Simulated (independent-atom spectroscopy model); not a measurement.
Microprobe k-ratios of SnAu₅

Material: SnAu₅, density 17.099 g/cm³ (from a cell in the Crystallography Open Database). Simulated microprobe data: single-scattering Monte Carlo (8000 tracks, Dirac elastic cross sections, Joy-Luo stopping), k-ratios against notional pure-element standards, absorption on the way out, no fluorescence or Coster-Kronig feeding. H to Be give no line.

Beam 25 keV at normal incidence, take-off angle 40°.

| line | mass share (%) | k-ratio | k / mass fraction | escaping fraction | mean depth (nm) |
| --- | --- | --- | --- | --- | --- |
| Sn Lα | 10.7 | 0.0689 | 0.64 | 0.46 | 240 |
| Au Mα | 89.3 | 0.868 | 0.97 | 0.55 | 250 |

Run: 0.93 s of CPU time on 1 thread of Intel(R) Xeon(R) Processor @ 2.60GHz (shared host), peak memory 0.87 GiB. The time includes the standards where they had not yet been cached.
